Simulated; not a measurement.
CdS:
```cif
data_Cd4S4
_chemical_formula_sum 'Cd4 S4'
_space_group_name_H-M_alt 'Fm-3m'
_space_group_IT_number 225
_space_group_name_Hall '-F 4 2 3'
_cell_length_a 5.49476
_cell_length_b 5.49476
_cell_length_c 5.49476
_cell_angle_alpha 90.000
_cell_angle_beta 90.000
_cell_angle_gamma 90.000
loop_
_atom_site_label
_atom_site_type_symbol
_atom_site_symmetry_multiplicity
_atom_site_Wyckoff_symbol
_atom_site_fract_x
_atom_site_fract_y
_atom_site_fract_z
_atom_site_occupancy
Cd1 Cd 4 a 0.00000 0.00000 0.00000 1
S1 S 4 b 0.50000 0.50000 0.50000 1
```
(The calculation used a cell of 2 atoms; values per cell refer to that cell.)

Relaxed with PBE.

Q: Decompose the optical modes at the zone centre into irreducible representations, and say which are infrared and Raman allowed.

A: Point group m-3m: Γ_opt = T1u. Infrared: T1u. Raman: none.

Q: Assign frequencies (DFPT, DFT-PBE with PAW potentials; without the LO–TO term).

A: T1u 119 cm⁻¹.

This is a known high-pressure phase of the composition, computed here at zero pressure and temperature. The cell was relaxed with PBE under the symmetry of its start. At this level the phase is dynamically unstable (imaginary phonons).

Potentials: the later of the program's two PAW sets.
